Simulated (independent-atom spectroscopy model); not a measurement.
Calculated for a thin film: kinematic factor at the mean atomic weight, Rutherford cross section in the laboratory frame with L'Ecuyer screening, area = atoms × cross section. Energy loss, isotope splitting and nuclear resonances are left out, resolution is ideal, and atoms about as light as the ion give no peak. Conditions: 2 MeV ⁴He ions, scattering angle 160°.

Q: Which composition gives this spectrum?

```
energy (keV)  relative intensity
         742                43.5
        1049                52.4
        1474               100.0
```

In this model the signal per atom, relative to the largest, is 0.109 for the peak at 742, 0.262 for the peak at 1049, 1.00 for the peak at 1474.

A. Mg₂VO₄
B. MgV₈O₂₀
C. Mg₃VO₄
D. Mg₈V₅O₁₆

A: A. Assignments: 742 O, 1049 Mg, 1474 V. Intensity over signal per atom gives O 43.5/0.109 ≈ 400, Mg 52.4/0.262 ≈ 200, V 100.0/1.00 ≈ 100, in the ratio 4 : 2 : 1.
